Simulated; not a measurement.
**Settings compared: Ta₃H**

The command:

```bash
dft run input.yaml --threads 1 --pin off --max-ram 2560MiB --backend cpu --events-out ev --progress --plain --runs-dir out
```

input.yaml:

```yaml
crystal:
  lattice:
    - [4.872958, 0.0, 0.0]
    - [0.0, 4.872958, 0.0]
    - [0.0, 0.0, 4.872958]
  atoms:
    - { symbol: Ta, position: [0.25, 0.0, 0.5] }
    - { symbol: Ta, position: [0.5, 0.75, 0.0] }
    - { symbol: Ta, position: [0.75, 0.0, 0.5] }
    - { symbol: Ta, position: [0.5, 0.25, 0.0] }
    - { symbol: Ta, position: [0.0, 0.5, 0.75] }
    - { symbol: Ta, position: [0.0, 0.5, 0.25] }
    - { symbol: H, position: [0.0, 0.0, 0.0] }
    - { symbol: H, position: [0.5, 0.5, 0.5] }
  symmetry: { tolerance: 0.0003 }
kpoints:
  mp_grid: { grid: [4, 4, 4], shift: [0, 0, 0] }
magnetization:
  spin_polarized: false
scf:
  occupations: { method: gaussian, width: 0.1287 }
hamiltonian:
  pseudopotentials: { kind: paw }
  xc: pbe
basis:
  ecutwfc: 420
output:
  forces: true
  stress: true
  eigenvalues: true
```

Origin of the cell: a known structure type with other elements, at an estimated volume, so it need not be a known compound.

Output of this run (shortened):

```
SCF iter   1: F=—  HF=-59617.460443 eV  Δρ=9.69e-3  dr2=1.03e-1
SCF iter   2: F=—  HF=-59617.433768 eV  Δρ=5.56e-3  dr2=3.61e-2
SCF iter   3: F=—  HF=-59617.420311 eV  Δρ=5.31e-4  dr2=2.22e-4
SCF iter   4: F=—  HF=-59617.420309 eV  Δρ=9.95e-5  dr2=7.25e-6
SCF iter   5: F=—  HF=-59617.420301 eV  Δρ=1.43e-5  dr2=1.29e-7
SCF iter   6: F=-59617.420301 eV  HF=-59617.420301 eV  Δρ=2.29e-6  dr2=3.39e-9
SCF 1 converged in 6 iterations: F = -59617.420301 eV  dr2 = 3.39e-9
SCF converged after 6 iterations
Free energy (F): -59617.420301 eV
Harris-Foulkes:  -59617.420301 eV  (|F-HF|=8.37e-10)
Internal energy: -59617.371915 eV  (E = F + TS)
E sigma→0 (E₀):  -59617.396108 eV
Entropy (-TS):   -0.048386 eV (-6.048 meV/atom)
Fermi energy:    17.915335 eV
--- Per-component energies (eV) ---
  E_band       = -683.319472
  E_kinetic    = 2238.825276
  E_local      = -3899.472071  (includes V_loc(G=0)·N_el)
  E_nonlocal   = 104.617603
  E_hartree    = 1404.466348
  E_xc         = -1331.272212
  E_vxc        = -1251.266830  (∫ρ·V_xc dr)
  E_paw        = -50385.904952  (= ΣΔE_a)
  E_vpaw       = -684.957768  (= ΣTr[D̂ρ^β])
  E_aug_tail   = -0.000615  (compensation charges beyond the density's cutoff)
  E_ewald      = -7748.631293
  E_smearing   = -0.048386  (= −TS)
  Σ components = -59617.420301   (vs F -59617.420301, Δ=0.00e0)
--- Forces (eV/Å), atoms counted from 1 ---
  atom   1  Ta    -0.000000    -0.000000     0.000000
  atom   2  Ta     0.000000    -0.000000     0.000000
  atom   3  Ta     0.000000     0.000000     0.000000
  atom   4  Ta    -0.000000     0.000000     0.000000
  atom   5  Ta     0.000000     0.000000     0.000000
  atom   6  Ta     0.000000     0.000000    -0.000000
  atom   7  H      0.000000     0.000000     0.000000
  atom   8  H      0.000000    -0.000000     0.000000
  max |Σ_I F_I| component: 1.76e-17 eV/Å
--- Stress (GPa, compression-positive) ---
       17.097556       0.000000       0.000000
        0.000000      17.097556       0.000000
        0.000000       0.000000      17.097556
  P = ⅓ Tr σ = 17.0976 GPa (170.976 kbar)
```

The same input was run again with these changes:

1. `kpoints.mp_grid.shift` [0, 0, 0] → [0.5, 0.5, 0.5]
2. `magnetization` { spin_polarized: false } → { spin_polarized: true } (starts: ferro); `basis.xc_grid` default → 4; typed moments: Ta1 3, Ta2 3, Ta3 2, Ta4 2, Ta5 3, Ta6 2, H7 3, H8 1
3. `basis.ecutrho_ratio` default → 2; `scf.max_iter` default → 60

```json
{"run": "base", "end": "converged", "SCF iterations": "6", "P (GPa)": "17.10", "max force component (eV/Å)": "0.000", "moment (μB)": "–", "ΔE(σ→0) (meV/atom)": "0"}
{"run": "1", "end": "converged", "SCF iterations": "6", "P (GPa)": "19.92", "max force component (eV/Å)": "0.000", "moment (μB)": "–", "ΔE(σ→0) (meV/atom)": "36.34"}
{"run": "2", "end": "converged", "SCF iterations": "11", "P (GPa)": "17.10", "max force component (eV/Å)": "0.000", "moment (μB)": "0.00", "ΔE(σ→0) (meV/atom)": "0.00"}
{"run": "3", "end": "converged", "SCF iterations": "6", "P (GPa)": "17.11", "max force component (eV/Å)": "0.000", "moment (μB)": "–", "ΔE(σ→0) (meV/atom)": "-0.12"}
```

Energies are compared only where functional, datasets, charge and starting cell are the same.

Caveats of the base run: no moments, though an odd count or open d shells may carry them; no spin-orbit coupling, though heavy elements are present; the k mesh is coarse if the cell is a metal.

Run 2: a starting moment was lost; typed moments were cut to what the open shells hold.
Run 3: the cutoff lies below the datasets' advice.

The base run took 2.6 s on 1 thread of Arm Neoverse V2, with other jobs on the host, peak memory 0.35 GiB, from the program's own first density.
